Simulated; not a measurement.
input.yaml

```yaml
crystal:
  lattice:
    - [0.0, 3.9013517115, 3.9013517115]
    - [3.9013517115, 0.0, 3.9013517115]
    - [3.9013517115, 3.9013517115, 0.0]
  atoms:
    - { symbol: Ge, position: [0.0, 0.0, 0.0] }
    - { symbol: Bi, position: [0.25, 0.25, 0.25] }
    - { symbol: Bi, position: [0.75, 0.75, 0.75] }
    - { symbol: Bi, position: [0.5, 0.5, 0.5] }
basis:
  ecutwfc: 420
kpoints:
  mp_grid: { grid: [10, 10, 10] }
hamiltonian:
  xc: pbe
scf:
  occupations: { method: gaussian, width: 0.1 }
output:
  forces: true
  stress: true
  eigenvalues: true
```

Command:
```bash
dft run input.yaml --threads 1 --pin off --max-ram 1331MiB --backend cpu --events-out ev --progress --plain --runs-dir out
```

These are results of DFT PBE, scalar-relativistic, plane waves, PAW, not measurements.

From the run's log, abridged:

```
Pseudopotentials: kind: paw
Pseudopotential: Ge, paw, valence charge 14, recommended cutoff 420 eV (normal)
Pseudopotential: Bi, paw, valence charge 15, recommended cutoff 420 eV (normal)
Functional definition: PBE
Crystal: 4 atoms, lattice volume = 118.761 Å³
Basis set: ecut = 420 eV, 2277 PW (Γ), exchange–correlation on 80×80×80 points (8 copies of the dense FFT grid, shifted against one another)
Bands: 36, of which v1, the nominal top of the filled ones, is band 30 counted from 1 (29 counted from 0)
Symmetry: 48 space group operations
Space group: Fm-3m (ITA 225), of the structure as read, at distance tolerance 4.9e-5 Å
k-points: 47 of 1000
Initial density: superposition of atomic densities (neutral atoms: chi_scale 0, normalization atom), corrected by the library's trained network
Initial wavefunctions: pseudopotential atomic-orbital guess
Functional: x = pbe(κ = 0.804, μ = 0.21951497), c = pbe(β = 0.06672455)
SCF iter   1: F=—  HF=-41483.673100 eV  |F-HF|=—  |Δ(HF+E_count)|=         —  Δρ=1.07e-3  dr2=1.59e-3  ethr=1.77e-3  ⟨swp⟩=8.0  Hψ=7331  notcnv=0
SCF iter   2: F=—  HF=-41483.671129 eV  |F-HF|=—  |Δ(HF+E_count)|=   1.97e-3  Δρ=5.92e-4  dr2=4.41e-4  ethr=2.69e-6  ⟨swp⟩=2.1  Hψ=3208  notcnv=0
SCF iter   3: F=—  HF=-41483.671231 eV  |F-HF|=—  |Δ(HF+E_count)|=   1.02e-4  Δρ=1.90e-4  dr2=4.43e-5  ethr=7.47e-7  ⟨swp⟩=2.0  Hψ=1927  notcnv=0
SCF iter   4: F=—  HF=-41483.671241 eV  |F-HF|=—  |Δ(HF+E_count)|=   1.04e-5  Δρ=6.29e-5  dr2=4.44e-6  ethr=7.51e-8  ⟨swp⟩=2.0  Hψ=3020  notcnv=0
SCF iter   5: F=—  HF=-41483.671242 eV  |F-HF|=—  |Δ(HF+E_count)|=   8.10e-7  Δρ=2.50e-5  dr2=5.71e-7  ethr=7.53e-9  ⟨swp⟩=2.0  Hψ=3020  notcnv=0
SCF iter   6: F=-41483.671242 eV  HF=-41483.671242 eV  |F-HF|=4.48e-8  |Δ(HF+E_count)|=   2.84e-7  Δρ=7.64e-6  dr2=7.20e-8  ethr=1.69e-10  ⟨swp⟩=8.6  Hψ=8146  notcnv=0
SCF 1 converged in 6 iterations: F = -41483.671242 eV  dr2 = 7.20e-8
SCF converged after 6 iterations
Free energy (F): -41483.671242 eV
Harris-Foulkes:  -41483.671242 eV  (|F-HF|=4.48e-8)
Internal energy: -41483.657692 eV  (E = F + TS)
E sigma→0 (E₀):  -41483.664467 eV
Entropy (-TS):   -0.013549 eV (-3.387 meV/atom)
Fermi energy:    10.671105 eV
--- Per-component energies (eV) ---
  E_band       = -405.516216
  E_kinetic    = 1013.045019
  E_local      = -6566.810887  (includes V_loc(G=0)·N_el)
  E_nonlocal   = 2093.672990
  E_hartree    = 2356.002875
  E_xc         = -528.288683
  E_vxc        = -495.529057  (∫ρ·V_xc dr)
  E_paw        = -34004.047654  (= ΣΔE_a)
  E_vpaw       = -1161.915831  (= ΣTr[D̂ρ^β])
  E_aug_tail   = -0.000987  (compensation charges beyond the density's cutoff)
  E_ewald      = -5847.230365
  E_smearing   = -0.013549  (= −TS)
--- Forces (eV/Å), atoms counted from 1 ---
  atom   1  Ge     0.00000000     0.00000000     0.00000000
  atom   2  Bi     0.00000000     0.00000000     0.00000000
  atom   3  Bi     0.00000000     0.00000000     0.00000000
  atom   4  Bi     0.00000000     0.00000000     0.00000000
--- Stress (GPa, compression-positive) ---
       -1.236891       0.000000       0.000000
        0.000000      -1.236891       0.000000
        0.000000       0.000000      -1.236891
  P = ⅓ Tr σ = -1.2369 GPa (-12.369 kbar)
--- Band table (eV; the first three rows and the last of 47) ---
  k-point 0: bands = ["-13.9975", "-13.9975", "-13.9975", "-13.9952", "-13.9952", "-12.2598", "-12.2598", "-12.2598", "-12.2461", "-12.2461", "-12.1661", "-12.1661", "-12.1661", "-12.1304", "-12.1304", "-12.1071", "-12.1071", "-12.0853", "-12.0853", "-12.0853", "-2.4248", "1.0357", "1.8352", "4.2583", "8.5482", "8.5482", "8.5482", "8.7361", "8.7361", "8.7361", "9.5169", "9.5169", "9.5169", "14.5558", "14.5558", "16.2198"]
  k-point 1: bands = ["-13.9975", "-13.9975", "-13.9975", "-13.9952", "-13.9952", "-12.2617", "-12.2617", "-12.2605", "-12.2437", "-12.2437", "-12.1646", "-12.1646", "-12.1616", "-12.1308", "-12.1308", "-12.1093", "-12.1093", "-12.0894", "-12.0845", "-12.0845", "-2.3578", "0.9796", "1.7548", "4.1477", "7.8526", "8.1998", "8.1998", "9.0497", "9.0497", "9.5591", "9.5609", "9.5609", "10.0895", "14.8203", "14.8203", "15.4855"]
  k-point 2: bands = ["-13.9975", "-13.9975", "-13.9975", "-13.9952", "-13.9952", "-12.2666", "-12.2666", "-12.2607", "-12.2368", "-12.2368", "-12.1608", "-12.1608", "-12.1518", "-12.1324", "-12.1324", "-12.1149", "-12.1149", "-12.0998", "-12.0826", "-12.0826", "-2.1595", "0.7939", "1.5473", "3.8732", "7.5741", "7.8912", "7.8912", "8.9012", "8.9012", "10.1165", "10.1165", "10.4537", "11.4716", "14.0071", "15.5250", "15.5250"]
  k-point 46: bands = ["-13.9976", "-13.9975", "-13.9975", "-13.9951", "-13.9950", "-12.2831", "-12.2712", "-12.2563", "-12.2178", "-12.2034", "-12.1672", "-12.1588", "-12.1530", "-12.1404", "-12.1398", "-12.1283", "-12.1204", "-12.1058", "-12.0874", "-12.0664", "-0.2341", "-0.2321", "0.0434", "2.4805", "7.0994", "7.1754", "8.2714", "8.3760", "12.1429", "12.2584", "12.4174", "12.4657", "13.1911", "13.2106", "13.7931", "13.8208"]
```

The calculation finished and met its thresholds.

Spin–orbit coupling is left out, which can shift energies with elements as heavy as these.

Time and hardware: the PBE single point behind this (4 atoms in its input) took 4.7 s on one thread (processor not recorded). The program was a development build.
